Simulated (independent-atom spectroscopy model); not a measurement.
Angle-resolved photoemission from 2.5 nm Bi₂Se₃ on MgO

Calculated: angle-resolved photoelectron peak ratio of a uniform film on a substrate, with effective attenuation lengths from TPP-2M inelastic mean free paths (nominal band gaps) corrected for elastic scattering by the single-scattering albedo, Dirac-Hartree-Slater cross sections, magic-angle geometry in the dipole approximation. Angles are from the surface normal. Film Bi₂Se₃ (6.45 g/cm³) on MgO (3.58 g/cm³), photon energy 1486.7 eV, peaks Bi 4f7/2 (film) and Mg 1s (substrate).

Attenuation lengths: 2.29 nm for the film peak in the film, 0.589 nm for the substrate peak in the film and 0.545 nm in the substrate.

The ratio is R = R∞·[1 − exp(−d/(L_f cos θ))]/exp(−d/(L_s cos θ)), with L_f and L_s the first two lengths and R∞ = 1.120 the ratio of the bulk signals, which holds the third.

```
emission angle (°)  film/substrate ratio
                 0                  51.8
                10                  55.8
                20                  70.3
                30                   108
                40                   216
```
